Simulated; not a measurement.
## Convex hull of K–C

These are results of DFT PBE, scalar-relativistic, plane waves, PAW, not measurements. All cells share a 420 eV cutoff and Γ-centred k meshes spaced at most about 0.3 Å⁻¹ (about 0.25 or finer for metals, 2π included). Spin is collinear in cells that carry moments; the others ran without spin or lost their moments.

Energies over the elements count from the elements' standard structures at the same level, with no fitted energy shifts.

These are static total energies at zero pressure. The zero gap of K4C P-43m may come from the functional, which often closes small gaps. In KC P-62m, K3C4 P6/mmm, KC3 Fm-3m an odd number of electrons in the primitive cell allows no gap without spin; a larger cell or a magnetic state could open one. The reference form of C is held partly by dispersion forces, which this level lacks. The magnetic state reached may not be the lowest.

Database cells and invented structures were relaxed alike (other known phases may be missing); the table has the lowest at each composition. Compounds that the Crystallography Open Database lists and that weren't computed: KC10. The Crystallography Open Database lists cells of KC in space groups or compositions that no row was matched to. With those missing, distances from the hull are lower bounds, and a phase on this hull needn't be on the true one. Materials Project cells can be hypothetical. The lowest database cell of K (-0.001) lies slightly below the reference, and the hull starts from that value.

| phase | lowest structure | reached from | V (Å³/atom) | ΔE_f (eV/atom) | above hull (eV/atom, at least) | gap on mesh (eV) | sum of site moments (μB/atom) |
| --- | --- | --- | --- | --- | --- | --- | --- |
| K4C | P-43m (No. 215) | ordered vacancies on the anion sites of cuprite | 58.4 | 0.911 | 0.919 | 0.00 | 0.35 |
| K3C | P6_3/mmc (No. 194) | random cell with space group P6_3/mmc | 51.5 | 1.206 | 1.217 | 0.00 | - |
| K2C | P-6m2 (No. 187) | ordered vacancies on the anion sites of wurtzite, changed on relaxing | 44.1 | 1.486 | 1.499 | 0.00 | 0.63 |
| K3C2 | P4/mbm (No. 127) | Zr3Ga2 type (P4/mbm) | 29.7 | 0.409 | 0.424 | 0.00 | 0.04 |
| KC | P-62m (No. 189) | random cell with space group P-6 | 36.0 | 0.729 | 0.748 | 0.00 | - |
| K3C4 | P6/mmm (No. 191) | random cell | 39.1 | 0.756 | 0.777 | 0.00 | - |
| K2C3 | P-3m1 (No. 164) | A-type sesquioxide type (P-3m1) | 16.2 | 2.172 | 2.194 | 0.00 | 0.00 |
| KC2 | Immm (No. 71) | CaCl2 type (Pnnm), changed on relaxing | 24.9 | 1.301 | 1.326 | 0.00 | 0.11 |
| KC3 | Fm-3m (No. 225) | TiAl3 (D0_22) type (I4/mmm), changed on relaxing | 12.2 | 3.882 | 3.910 | 0.00 | - |
| KC4 | I4_1/amd (No. 141) | random cell | 17.2 | 1.714 | 1.743 | 0.00 | - |
| KC8 | Fddd (No. 70) | a Materials Project cell | 12.8 | -0.032 | 0.000 | 0.00 | - |

On the hull of the phases computed: KC8.

K3C2 in this cell would release 0.42 eV/atom by parting into 55.0 % K + 45.0 % KC8 (shares of atoms). KC in this cell would release 0.75 eV/atom by parting into 43.8 % K + 56.2 % KC8 (shares of atoms). K3C4 in this cell would release 0.78 eV/atom by parting into 35.7 % K + 64.3 % KC8 (shares of atoms). Some candidate types were left out of the draw beforehand, so a known form may be missing.
